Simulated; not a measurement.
In LDA (plane waves, PAW), HfO$_{2}$ in the tetragonal phase (P4_2/nmc; Hf on 2a, O on 4d) relaxes to a = 3.537 Å, c = 5.103 Å. Against the elements it lies at -3.63 eV/atom, with no fitted shifts.

It is gapped at this level: 4.49 eV (indirect). The valence maximum lies at A and the conduction minimum at Γ. Electrons at the band edge weigh 0.76, 0.76, 0.98 mₑ (principal values).

The bulk modulus is 214 GPa. The relaxed-ion elastic constants in GPa are C11 = 418, C12 = 254, C13 = 84.9, C33 = 364, C44 = 37.4, C66 = 191. The elastic constants imply a Debye temperature near 423 K. Perturbation theory gives ε∞ = 5.37 (xx = yy), 4.90 (zz). Letting the ions move raises it to ε0 = 76.2 (xx = yy), 18.1 (zz). Born charges are Hf +5.35, O -2.68 e. The phonon dispersion is stable (no imaginary branch). Without the LO–TO term the highest mode at Γ lies at 676 cm^-1.

This is a known high-temperature phase of the composition, computed here at zero pressure and temperature. Symmetry was held in the LDA relaxation. No spin polarisation was allowed. The references are the lowest solids computed at this level, not always the standard phases (solids in place of the gases). Spin–orbit coupling is left out wherever it is not named.

Potentials: the earlier of the program's two PAW sets. The files were generated under PBE; for other functionals the program regenerates the frozen cores, and for LDA and PBEsol the local potential too.
